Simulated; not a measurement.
Q: Volume from PBE minus that from PBEsol (% of the latter), each on its own relaxed cell (plane waves, PAW; no spin–orbit coupling, no Hubbard U), over 85 phases of the class «sulfides, selenides and tellurides»: what sign and size do you expect?

A: Mean 5.3 %, median 5.3 %, mean absolute 5.3 %; eight in ten lie between 3.0 and 6.4 %, and 100 % are above zero.

Some cases that may be named, with their rank among the 85 from the lowest: MgS, rock salt 2.8 % (rank 6); Cu2Se, F-43m (Cu on 4c, Cu on 4b, Se on 4a) 6.0 % (rank 64); HgS, zinc blende 6.0 % (rank 65); Ge2Sb2Te5, Cm (Pearson symbol mS18) 7.7 % (rank 80); TiS2, CdI2 type 21.4 % (rank 85).

The phases are those computed here (of each formula those with measured values and the lowest at some level), not a balanced benchmark, and neither functional is the truth. Pairs that end in unlike spin orders or unlike minima (c/a over 6 % apart, 30 % for weakly bound crystals), magnets with 4f shells, solids of gases and phases set aside for tests are left out.

4 of the phases carry moments, in the orders computed and without U. 2 are weakly bound layers, chains or molecules. 1 relaxed far from the usual cell at some level.

Not the usual ambient phase: HgS, zinc blende (metacinnabar; the usual one is cinnabar); Ge2Sb2Te5, Cm (Pearson symbol mS18). Relaxed far from the usual cell of the phase: TiS2, CdI2 type with PBE. Standing as an ambient phase not checked: Cu2Se, F-43m (Cu on 4c, Cu on 4b, Se on 4a). Began spin-polarised and lost the moments: TiS2, CdI2 type with PBEsol. Weakly bound layers, chains or molecules computed without a dispersion correction, so cells and soft constants are ill determined: TiS2, CdI2 type with PBE; TiS2, CdI2 type with PBEsol. Unstable at this level: Cu2Se, F-43m (Cu on 4c, Cu on 4b, Se on 4a) with PBEsol. All cells were relaxed under the symmetry of their starts (and spin orders); stability against distortions was not tested throughout. Named crystals with no word on spin ran without spin polarisation. Scalar-relativistic: spin–orbit coupling is off unless named, which matters more the heavier the elements.

Potentials: the later of the program's two PAW sets.

The program is a plane-wave DFT code.
